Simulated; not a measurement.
# Settings compared: Nb2Tl4Cr

Launch command:

```bash
dft run input.yaml --threads 1 --pin off --max-ram 2560MiB --backend cpu --events-out ev --progress --plain --runs-dir out
```

input.yaml:

```yaml
crystal:
  lattice:
    - [0.0, 3.568623, 0.0]
    - [4.074268, -1.784311, 5.633052]
    - [3.117311, 0.0, -5.633052]
  atoms:
    - { symbol: Tl, position: [0.6353, 0.2706, 0.9746] }
    - { symbol: Tl, position: [0.3647, 0.7294, 0.0254] }
    - { symbol: Cr, position: [0.0, 0.0, 0.0] }
    - { symbol: Tl, position: [0.899, 0.798, 0.554] }
    - { symbol: Tl, position: [0.101, 0.202, 0.446] }
    - { symbol: Nb, position: [0.2575, 0.515, 0.32] }
    - { symbol: Nb, position: [0.7425, 0.485, 0.68] }
  symmetry: { tolerance: 0.0003 }
kpoints:
  mp_grid: { grid: [5, 5, 3], shift: [0, 0, 0] }
magnetization:
  spin_polarized: false
scf:
  occupations: { method: fermi_dirac }
hamiltonian:
  pseudopotentials: { kind: paw }
  xc: r2scan
  hubbard:
    projectors: all-electron-ortho-atomic
    sites:
      - { species: Cr, l: d, u_eff: 3.33 }
      - { species: Nb, l: d, u_eff: 2.28 }
basis:
  ecutwfc: 500
output:
  forces: true
  stress: true
  eigenvalues: true
  write_density: true
  write_potential: true
  elf: true
  volumetric_format: npy
```

Origin of the cell: a known structure type with other elements, at an estimated volume, so it need not be a known compound.

The smearing width isn't typed, so it takes its default of 0.1 eV.

Output of this run (shortened):

```
Tl: projections on atomic orbitals take those of the free atom [Xe 4f14] 5d10 6s2 6p1, of charge +0.00 (hamiltonian.pseudopotentials.projection_atoms); the dataset's partial waves leave at mo […]
Cr: projections on atomic orbitals take those of the free atom [Ne] 3s2 3p6 3d5 4s1, of charge +0.00 (hamiltonian.pseudopotentials.projection_atoms); the dataset's partial waves leave at most […]
Nb: projections on atomic orbitals take those of the free atom [Ar 3d10] 4s2 4p6 4d4 5s1, of charge +0.00 (hamiltonian.pseudopotentials.projection_atoms); the dataset's partial waves leave at […]
Pseudopotentials: kind: paw
Pseudopotential: Tl, paw, valence charge 13, recommended cutoff 500 eV (meta_gga), Tl.paw
Pseudopotential: Cr, paw, valence charge 14, recommended cutoff 500 eV (meta_gga), Cr.paw
Pseudopotential: Nb, paw, valence charge 13, recommended cutoff 500 eV (meta_gga), Nb.paw
Functional definition: r2SCAN
  exchange = r2scan_x(k0 = k0, k1 = k1, a1 = a1)
  correlation = r2scan_c
Crystal: 7 atoms, lattice volume = 144.567 Å³
[… 14 lines left out …]
Initial density: superposition of atomic densities (chi_scale 0.1, normalization cell, long waves of neutral atoms under a Hubbard term (reshape's long-wave potential 0.00 eV rms, cloud 3.03 Å wide))
Functional: x = r2scan, c = r2scan; τ floored in thin density (d = 2e-4 eV/Å³)
SCF iter   1: F=—  HF=-58328.456895 eV  Δρ=1.50e-1  dr2=5.59e1  dr2_τ=8.66e-1
SCF iter   2: F=—  HF=-58342.977304 eV  Δρ=3.54e-1  dr2=2.79e2  dr2_τ=7.03e0  recentre
SCF iter   3: F=—  HF=-58325.725513 eV  Δρ=4.44e-2  dr2=3.61e0  dr2_τ=4.82e-2
SCF iter   4: F=—  HF=-58326.068443 eV  Δρ=4.90e-2  dr2=5.37e0  dr2_τ=9.22e-2
SCF iter   5: F=—  HF=-58326.565627 eV  Δρ=3.43e-2  dr2=3.28e0  dr2_τ=4.36e-2
[… 10 lines left out …]
SCF iter  16: F=—  HF=-58327.061767 eV  Δρ=5.32e-5  dr2=4.80e-6  dr2_τ=1.61e-7
SCF iter  17: F=—  HF=-58327.061770 eV  Δρ=1.33e-5  dr2=2.67e-7  dr2_τ=2.37e-8
SCF iter  18: F=—  HF=-58327.061771 eV  Δρ=1.33e-5  dr2=3.20e-7  dr2_τ=7.32e-9
SCF iter  19: F=—  HF=-58327.061771 eV  Δρ=9.84e-6  dr2=2.07e-7  dr2_τ=4.67e-9
SCF iter  20: F=-58327.061771 eV  HF=-58327.061771 eV  Δρ=3.58e-6  dr2=2.51e-8  dr2_τ=6.89e-10
SCF 1 converged in 20 iterations: F = -58327.061771 eV  dr2 = 2.51e-8
SCF converged after 20 iterations
Free energy (F): -58327.061771 eV
Harris-Foulkes:  -58327.061771 eV  (|F-HF|=1.74e-8)
Internal energy: -58326.893041 eV  (E = F + TS)
E sigma→0 (E₀):  -58326.977406 eV
Entropy (-TS):   -0.168729 eV (-24.104 meV/atom)
Fermi energy:    14.647424 eV
--- Per-component energies (eV) ---
  E_band       = -267.395255
  E_kinetic    = 2497.507155
  E_local      = -6691.926473  (includes V_loc(G=0)·N_el)
  E_nonlocal   = 1596.783889
  E_hartree    = 2575.500500
  E_xc         = -1354.709160
  E_vxc        = -1305.939036  (∫ρ·V_xc dr)
  E_hubbard    = 7.408914  (on-site DFT+U / exact-exchange correction)
  E_vhub       = -3.993988  (the Hubbard potential's part of the band-sum identity)
  E_paw        = -48163.576154  (= ΣΔE_a)
  E_vpaw       = -1601.499672  (= ΣTr[D̂ρ^β])
  E_aug_tail   = 0.000292  (compensation charges beyond the density's cutoff)
  E_vtau       = 90.664653  (kinetic-family band-sum trace: ∫τ·v_τ [+ j·A + Jᵃ·Aᵃ] dr)
  E_ewald      = -8797.383860
  E_core_change = 3.501855  (= ΣΔE_core)
  E_smearing   = -0.168729  (= −TS)
  Σ components = -58327.061771   (vs F -58327.061771, Δ=0.00e0)
[… 4 lines left out …]
  atom   4  Tl     3.287627     0.000000     3.172597
  atom   5  Tl    -3.287627    -0.000000    -3.172597
  atom   6  Nb    -2.048546    -0.000000    -0.780196
  atom   7  Nb     2.048546     0.000000     0.780196
  max |Σ_I F_I| component: 4.44e-16 eV/Å
--- Stress (GPa, compression-positive) ---
       23.379078       0.000000       5.539395
        0.000000      21.257044       0.000000
        5.539221       0.000000      18.940183
  P = ⅓ Tr σ = 21.1921 GPa (211.921 kbar)
Occupation matrices written to <dir>
```

The same input was run again with these changes:

1. `scf.algorithm` default → density_mixing; `scf.mixing.preconditioner` default → local_kerker
2. `crystal.symmetry` { tolerance: 0.0003 } → { detect: false }
3. `basis.ecutwfc` 500 → "58.8 Ry"; `kpoints.mp_grid.grid` [5, 5, 3] → [6, 6, 4]; typed moments: none
4. `basis.ecutwfc` 500 → "80 eV"; `scf.max_iter` default → 75

```tsv
run	end	SCF iterations	P (GPa)	max force component (eV/Å)	moment (μB)	ΔE(σ→0) (meV/atom)
base	converged	20	21.19	3.288	–	0
1	converged	20	21.19	3.288	–	0.00
2	converged	20	21.19	3.288	–	0.00
3	converged	20	21.20	3.311	–	0.30
4	converged	12	-96.39	9.484	–	167515.01
```

Energies are compared only where functional, datasets, charge and starting cell are the same.

Not properties of the system: run 4 (a cutoff far too low).

Caveats of the base run: no spin polarisation, so a magnetic state may lie lower; no spin-orbit coupling, though heavy elements are present; the k mesh is coarse if the cell is a metal.

Run 4: the cutoff lies below the datasets' advice.

The base run ran for 82 s on 1 thread of Arm Neoverse V1 (shared host), peak memory 0.99 GiB, from the program's own first density.
